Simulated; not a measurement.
A scan (energy against volume; even scaling of the relaxed cell, symmetry kept) gave these values. Computed with r2SCAN (plane waves to 500 eV, PAW, scalar-relativistic).

| Item | Result |
|---|---|
| Bulk modulus at fixed cell shape B₀ (third-order Birch-Murnaghan fit) | 283 GPa |
| Pressure derivative B₀′ (fit) | 4.0 |
| Equilibrium volume of the fit | 10.46 Å³/atom |

Q: Of these crystals, all scanned alike, which one is it?
A) AlV₂C (MAX-211 type, space group P6_3/mmc)
B) BiPd (NiAs type)
C) Cd (hcp, Mg type)
D) Nb₃B₄ (space group Immm)

A: D, Nb₃B₄ (space group Immm). The others have, for the bulk modulus at fixed cell shape: AlV2C 186 GPa, Cd 57.3 GPa, BiPd 98.8 GPa

AlV2C is run without spin polarisation. AlV2C was placed on the MAX-211 prototype, the structure of the known MAX phase V2AlC. All were relaxed with their symmetry unable to fall. BiPd is run without spin polarisation. Nb3B4 is run without spin polarisation. Spin-orbit coupling is left out. With the shape held, the modulus is that of even scaling; a crystal free to change shape is softer.

(Under strain, the slope of the energy per volume gives the stress and its curvature an elastic modulus.)
